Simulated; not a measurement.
# Which arrangement of a defect in antifluorite Li2S is lowest?

Calculated with an electronic-structure code (density functional theory, PAW, plane waves); no spin–orbit coupling unless a column names it. Supercell Li64S32Be, charge +2, a = 11.314 Å, b = 11.314 Å, c = 11.314 Å, α = 90.00°, β = 90.00°, γ = 90.00°, the single k point (¼, ¼, ¼) without its symmetry partners. All starts hold the same atoms, so total energies compare directly. Each was relaxed with PBEsol in a fixed cell; other functionals are single points on PBEsol atoms.

Starts (places in fractions of the cell):
- start 1: Be started at a second open point at (0.500, 0.500, 0.688)
- start 2: Be started on a Li site and Li started in the widest void, 2.45 Å apart on the ideal sites at (0.375, 0.625, 0.625; 0.250, 0.500, 0.500)
- start 3: an added Be started as a split pair with a S atom at (0.500, 0.500, 0.500)
- start 4: an added Be started as a split pair with a Li atom at (0.375, 0.625, 0.625)
- start 5: Be started midway between two neighbours at (0.438, 0.562, 0.562)
- start 6: Be started in the widest void at (0.500, 0.750, 0.500)
- start 7: Be started on a S site and S started in the widest void, 2.83 Å apart on the ideal sites at (0.500, 0.500, 0.500; 0.500, 0.750, 0.500)

**Question.** Which start is likely to end lowest, and by about how much?

**Answer.** PBEsol: start 2, start 3, start 4, start 5, start 7 (one structure), by 1.17 eV over the next; r²SCAN: start 2, start 3, start 4, start 5, start 7 (one structure), by 1.22 eV over the next.

| start | PBEsol energy above the lowest (eV) | r²SCAN energy above the lowest (eV) | moment (μB; PBEsol, r²SCAN) | nearest atoms at the end (Å) |
| --- | --- | --- | --- | --- |
| start 1 | 1.17 | 1.22 | 0 (no spin) | Li 2.11, S 2.11, S 2.11, S 2.11 |
| start 2 | 0.00 | 0.00 | 0 (no spin) | S 2.13, S 2.22, S 2.22, S 2.22 |
| start 3 | 0.00 | 0.00 | 0 (no spin) | S 2.13, S 2.22, S 2.22, S 2.22 |
| start 4 | 0.00 | 0.00 | 0 (no spin) | S 2.13, S 2.22, S 2.22, S 2.22 |
| start 5 | 0.00 | 0.00 | 0 (no spin) | S 2.13, S 2.22, S 2.22, S 2.22 |
| start 6 | 1.17 | 1.22 | 0 (no spin) | S 2.11, S 2.11, S 2.11, Li 2.11 |
| start 7 | 0.00 | 0.00 | 0 (no spin) | S 2.13, S 2.22, S 2.22, S 2.22 |

The functionals agree on the lowest. By r²SCAN the Boltzmann weight of the second against the lowest is about 7e-07 at 1000 K, before site counts and vibrations. In start 3, start 4, start 5, start 7 an atom moved over 1.2 Å, so the end is another structure than the start's name says.

Nearest atoms count from the first placed atom, else from the first vacant site. Each end is a point of small forces, not tested as a minimum, and a lower structure may exist that no start reached.

Cost: 14 timed runs behind this (inputs of 97 atoms) took 5.8 to 41 s of wall time each (median 7.9 s), on one NVIDIA H100 GPU, with 4 threads of AMD EPYC 7R13. Among them: r2SCAN single point (7 runs), 6.4 to 8.6 s each; PBEsol relaxation (4 runs), 5.8 to 21 s each. Launch command: `dft run in.yaml --threads 4 --pin off --max-ram 42750MiB --runs-dir r --events-out ev --progress --plain --backend cuda --devices 0, --max-vram 37GiB`. The times give a sense of scale, and aren't a controlled comparison. The hosts were shared with other jobs. The program was a development build.
